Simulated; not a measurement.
Co:
```cif
data_Co6
_chemical_formula_sum 'Co6'
_space_group_name_H-M_alt 'P 1'
_space_group_IT_number 1
_cell_length_a 4.57086
_cell_length_b 4.57086
_cell_length_c 4.57086
_cell_angle_alpha 60.000
_cell_angle_beta 60.000
_cell_angle_gamma 60.000
loop_
_space_group_symop_operation_xyz
  'x, y, z'
loop_
_atom_site_label
_atom_site_type_symbol
_atom_site_fract_x
_atom_site_fract_y
_atom_site_fract_z
_atom_site_occupancy
Co1 Co 0.75000 0.75000 0.75000 1
Co2 Co 0.50000 0.50000 0.50000 1
Co3 Co 0.12500 0.12500 0.62500 1
Co4 Co 0.12500 0.62500 0.12500 1
Co5 Co 0.12500 0.12500 0.12500 1
Co6 Co 0.62500 0.12500 0.12500 1
```
The run started spin-polarised and ended ferromagnetic.

Relaxed with r²SCAN.

### Question
Which orbitals make up the states near the Fermi level in plane-wave PAW r²SCAN?

### Answer
Within 0.5 eV of the Fermi level: Co 3d 90 %, Co 4s 7 %. Projections are on Löwdin-orthogonalised atomic valence shells; empty p or d shells of many metals are not among them.

### Question
Tabulate the density of states.

### Answer
States/eV per cell of 6 atoms, in 0.25 eV bins, energy from the Fermi level.

| E (eV) | total | Co 3d | Co 4s | Co 3p |
|---|---|---|---|---|
| -7.85 | 0.75 | 0.07 | 0.66 | 0.01 |
| -7.60 | 0.92 | 0.12 | 0.78 | 0.01 |
| -7.35 | 0.93 | 0.16 | 0.75 | 0.01 |
| -7.10 | 0.96 | 0.28 | 0.66 | 0.01 |
| -6.85 | 1.30 | 0.57 | 0.71 | 0.01 |
| -6.60 | 2.03 | 0.98 | 1.02 | 0.02 |
| -6.35 | 1.87 | 0.86 | 0.97 | 0.02 |
| -6.10 | 3.09 | 1.71 | 1.33 | 0.02 |
| -5.85 | 5.92 | 4.53 | 1.32 | 0.02 |
| -5.60 | 5.48 | 4.22 | 1.18 | 0.02 |
| -5.35 | 5.28 | 4.23 | 0.96 | 0.02 |
| -5.10 | 4.24 | 3.44 | 0.71 | 0.01 |
| -4.85 | 9.73 | 8.60 | 0.99 | 0.02 |
| -4.60 | 9.55 | 8.27 | 1.12 | 0.02 |
| -4.35 | 9.77 | 8.78 | 0.80 | 0.02 |
| -4.10 | 11.03 | 9.81 | 0.92 | 0.02 |
| -3.85 | 7.65 | 6.60 | 0.76 | 0.02 |
| -3.60 | 5.52 | 4.87 | 0.44 | 0.01 |
| -3.35 | 10.27 | 9.86 | 0.22 | 0.01 |
| -3.10 | 11.15 | 10.58 | 0.29 | 0.01 |
| -2.85 | 17.15 | 16.32 | 0.35 | 0.02 |
| -2.60 | 15.55 | 14.85 | 0.27 | 0.02 |
| -2.35 | 20.01 | 18.73 | 0.46 | 0.02 |
| -2.10 | 14.98 | 13.68 | 0.50 | 0.02 |
| -1.85 | 6.55 | 5.84 | 0.31 | 0.01 |
| -1.60 | 2.86 | 2.52 | 0.24 | 0.00 |
| -1.35 | 3.67 | 3.27 | 0.29 | 0.01 |
| -1.10 | 3.49 | 3.05 | 0.33 | 0.00 |
| -0.85 | 4.39 | 3.90 | 0.36 | 0.00 |
| -0.60 | 8.58 | 8.00 | 0.41 | 0.01 |
| -0.35 | 4.46 | 3.93 | 0.40 | 0.00 |
| -0.10 | 4.31 | 3.78 | 0.41 | 0.00 |
| 0.15 | 4.65 | 4.09 | 0.42 | 0.00 |
| 0.40 | 9.54 | 8.83 | 0.50 | 0.00 |
| 0.65 | 9.73 | 8.99 | 0.50 | 0.00 |
| 0.90 | 11.45 | 10.69 | 0.48 | 0.00 |
| 1.15 | 7.58 | 6.85 | 0.44 | 0.00 |
| 1.40 | 3.09 | 2.33 | 0.43 | 0.00 |
| 1.65 | 2.64 | 1.49 | 0.67 | 0.00 |
| 1.90 | 2.46 | 1.12 | 0.64 | 0.00 |
| 2.15 | 2.29 | 1.03 | 0.61 | 0.00 |
| 2.40 | 2.39 | 1.04 | 0.61 | 0.00 |
| 2.65 | 2.01 | 0.69 | 0.44 | 0.00 |
| 2.90 | 1.40 | 0.40 | 0.25 | 0.00 |
| 3.15 | 1.10 | 0.33 | 0.23 | 0.00 |
| 3.40 | 1.37 | 0.46 | 0.34 | 0.00 |
| 3.65 | 1.25 | 0.38 | 0.27 | 0.00 |
| 3.90 | 1.11 | 0.30 | 0.22 | 0.00 |
| 4.15 | 0.79 | 0.18 | 0.17 | 0.00 |
| 4.40 | 0.66 | 0.13 | 0.15 | 0.00 |
| 4.65 | 0.70 | 0.11 | 0.16 | 0.00 |

Space group Fd-3m. The workflow started from a Materials Project entry (that database holds measured and hypothetical structures alike); the Crystallography Open Database copy checked does not list it. It is not the phase usual at ambient conditions (space group No. 194). Symmetry was held in the r²SCAN relaxation; whether a distortion lowers the energy is not shown. Spin order of the final state: ferromagnetic, chosen from 4 collinear starts compared on coarse meshes (ties went to the first, and starts can fall back to one state), not a proven ground state. Other orbital occupations within this spin state were not tried. For itinerant 3d metals, meta-GGAs of the SCAN family and hybrids are commonly reported to give too large moments.

Potentials: the earlier of the program's two PAW sets. The files were generated under PBE; for other functionals the program regenerates the frozen cores, and for LDA and PBEsol the local potential too.
